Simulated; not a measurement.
A B vacancy in h-BN monolayer BN, 49 atoms

Computed with DFT, PBEsol, PAW, plane waves.

Command:

```sh
dft run in.yaml --threads 2 --pin off --max-ram 20900MiB --runs-dir r --events-out ev --progress --plain --backend cuda --devices 0, --max-vram 18GiB
```

The input less its lattice and atoms (starting moments on atoms near the defect: 1 μB in all):

```yaml
kpoints:
  mp_grid: { grid: [1, 1, 1] }
hamiltonian:
  xc: pbesol
magnetization:
  spin_polarized: true
scf:
  occupations: { method: fermi_dirac, width: 0.01 }
relax:
  f_tol: 0.03
  max_steps: 80
  escape_saddle: false
  adjacent_minimum: "off"
output:
  forces: true
  eigenvalues: true
  populations: true
  write_density: true
  write_potential: true
  elf: true
  volumetric_format: npy
```

Start:

```xyz
49
Lattice="12.5182 0.0000 0.0000 -6.2591 10.8411 0.0000 0.0000 0.0000 15.0000" Properties=species:S:1:pos:R:3 pbc="T T T"
B     0.0129    1.4564    7.5160
B    -1.2736    3.6380    7.5723
B    -2.5134    5.7817    7.5179
B    -3.7574    7.9990    7.5060
B    -5.0148   10.1203    7.4797
B     2.4931    1.4412    7.5024
B     1.2666    3.6515    7.5192
B     0.0121    5.7769    7.5033
B    -1.2367    7.9740    7.4845
B    -2.5039   10.0972    7.4596
B     5.0034    1.4586    7.4842
B     3.7745    3.5922    7.4831
B     1.2220    7.9710    7.5202
B    -0.0385   10.1517    7.4850
B     7.4906    1.4443    7.4769
B     6.2622    3.6021    7.5119
B     5.0038    5.7760    7.4620
B     3.7682    8.0070    7.4657
B     2.4784   10.1499    7.4831
B    10.0383    1.4509    7.5098
B     8.7809    3.6060    7.5480
B     7.5015    5.7538    7.4964
B     6.2611    7.9582    7.5108
B     5.0145   10.0841    7.5186
N     1.2291    0.7376    7.5445
N    -0.0101    2.8712    7.5134
N    -1.2475    5.0400    7.5304
N    -2.5376    7.2552    7.4986
N    -3.7332    9.4062    7.4862
N     3.7658    0.7072    7.4851
N     2.5068    2.9437    7.5093
N     1.2182    5.0963    7.4745
N    -0.0241    7.2387    7.4936
N    -1.2437    9.3870    7.4993
N     6.2535    0.7166    7.4719
N     5.0053    2.8913    7.4626
N     3.7335    5.0697    7.5253
N     2.5174    7.2327    7.5265
N     1.2361    9.3561    7.5255
N     8.7422    0.7359    7.4976
N     7.5293    2.9036    7.5117
N     6.2386    5.0825    7.4833
N     4.9995    7.2471    7.4948
N     3.7709    9.3739    7.4963
N    11.2975    0.7066    7.5116
N    10.0293    2.8997    7.5365
N     8.7750    5.0434    7.5216
N     7.5230    7.2063    7.5024
N     6.2489    9.3676    7.5431
```

Steps:

| step | energy less the first (eV) | largest force component (eV/Å) |
| --- | --- | --- |
| start | 0.000 | 4.266 |
| 1 | -1.012 | 2.143 |
| 2 | -1.489 | 1.075 |
| 3 | -1.557 | 0.779 |
| 4 | -1.613 | 0.280 |
| 5 | -1.618 | 0.049 |
| 6 | -1.618 | 0.013 |

A structure on the way, about -1.56 eV from the start:

```
B N
1.0
    12.51819    0.00000    0.00000
    -6.25909   10.84107    0.00000
     0.00000    0.00000   15.00000
B N
24 25
Direct
  0.06592 0.13256 0.49959
  0.06641 0.33271 0.50043
  0.06707 0.53382 0.50027
  0.06702 0.73299 0.50018
  0.06717 0.93340 0.49915
  0.26613 0.13280 0.50023
  0.26598 0.33143 0.50091
  0.26854 0.53447 0.50102
  0.26667 0.73289 0.50065
  0.26701 0.93343 0.50023
  0.46564 0.13366 0.50091
  0.46336 0.33624 0.50033
  0.46689 0.73058 0.50065
  0.46675 0.93228 0.50051
  0.66674 0.13417 0.50034
  0.66585 0.33501 0.50079
  0.66598 0.53776 0.49960
  0.66809 0.73324 0.49969
  0.66736 0.93344 0.49987
  0.86611 0.13390 0.49985
  0.86615 0.33418 0.50033
  0.86704 0.53529 0.50005
  0.86810 0.73469 0.49955
  0.86764 0.93447 0.49947
  0.13301 0.06592 0.49962
  0.13189 0.26568 0.50003
  0.13296 0.46652 0.50043
  0.13389 0.66653 0.50045
  0.13337 0.86650 0.49998
  0.33290 0.06647 0.50065
  0.33095 0.26378 0.50063
  0.32297 0.45840 0.50163
  0.33398 0.66694 0.50117
  0.33352 0.86685 0.50055
  0.53331 0.06736 0.50078
  0.53273 0.26824 0.50077
  0.53616 0.46562 0.49949
  0.54202 0.67669 0.50074
  0.53470 0.86750 0.50031
  0.73352 0.06736 0.50023
  0.73245 0.26742 0.50043
  0.73259 0.46748 0.50035
  0.73635 0.66931 0.49967
  0.73477 0.86881 0.49975
  0.93295 0.06725 0.49955
  0.93255 0.26707 0.49995
  0.93273 0.46732 0.50017
  0.93426 0.66803 0.49983
  0.93469 0.86793 0.49910
```

End:

```
B N
1.0
    12.51819    0.00000    0.00000
    -6.25909   10.84107    0.00000
     0.00000    0.00000   15.00000
B N
24 25
Direct
  0.06617 0.13270 0.50007
  0.06608 0.33317 0.50018
  0.06689 0.53378 0.50019
  0.06737 0.73359 0.50008
  0.06713 0.93337 0.49999
  0.26582 0.13196 0.50023
  0.26578 0.33097 0.50050
  0.26848 0.53464 0.50048
  0.26698 0.73345 0.50028
  0.26689 0.93313 0.50020
  0.46602 0.13394 0.50031
  0.46331 0.33440 0.50032
  0.46579 0.73174 0.50045
  0.46665 0.93347 0.50031
  0.66660 0.13423 0.50023
  0.66602 0.33443 0.50023
  0.66619 0.53719 0.50018
  0.66947 0.73459 0.50034
  0.66722 0.93427 0.50022
  0.86647 0.13391 0.50005
  0.86617 0.33381 0.50012
  0.86653 0.53445 0.50008
  0.86858 0.73468 0.50001
  0.86773 0.93425 0.50000
  0.13292 0.06615 0.50006
  0.13137 0.26541 0.50021
  0.13297 0.46617 0.50025
  0.13369 0.66681 0.50019
  0.13377 0.86670 0.50008
  0.33320 0.06625 0.50027
  0.33154 0.26419 0.50039
  0.32248 0.45904 0.50099
  0.33339 0.66706 0.50042
  0.33363 0.86676 0.50027
  0.53345 0.06745 0.50032
  0.53307 0.26802 0.50031
  0.53599 0.46464 0.50008
  0.54136 0.67766 0.50076
  0.53424 0.86733 0.50032
  0.73334 0.06765 0.50015
  0.73286 0.26755 0.50020
  0.73248 0.46738 0.50016
  0.73636 0.66896 0.50015
  0.73501 0.86902 0.50016
  0.93318 0.06723 0.49997
  0.93271 0.26705 0.50005
  0.93295 0.46697 0.50011
  0.93424 0.66726 0.50001
  0.93434 0.86757 0.49991
```

The run converged.

Time: 20 s of wall time on one NVIDIA H100 with 2 processor threads, on a host shared with other runs; peak host memory 1.7 GiB.

(1) How much energy did the relaxation gain, and which atom moved most?

Answers

(1) 1.62 eV in 6 steps, from a start with small random displacements; atom 32 (N) moved 0.14 Å, the median atom 0.04 Å (drift of the whole cell removed).
